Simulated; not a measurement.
Values for one crystal, relaxed and computed with PBE (plane waves, PAW); other levels are named.

| Property | Result |
|---|---|
| Volume per atom | 13.68 Å³ |
| Electronic character | metallic (no gap) |
| Pressure derivative B′ | 4.4 |
| Formation energy from the elements (no fitted shifts) | -0.34 eV/atom |
| Gap with spin–orbit coupling | none (metallic) |
| Bulk modulus (Birch–Murnaghan fit) | 217 GPa |
| Density of states at the Fermi level | 0.07 states/eV per atom (mean over ±0.08 eV) |

**Question.** Pick the material that matches.
A) Si2W, MoSi2 or CaC2 type
B) CdTe, rock salt
C) SiNi, Pnma (Si on 4c, Ni on 4c)
D) CoSi, P2_13 (Co on 4a, Si on 4a)

**Answer.** A, Si2W, MoSi2 or CaC2 type

Space group I4/mmm (MoSi2 or CaC2 type). Symmetry was held in the PBE relaxation. No spin polarisation was allowed. The references are the lowest solids computed at this level, not always the standard phases. Spin–orbit coupling is left out wherever it is not named.

Potentials: the earlier of the program's two PAW sets.
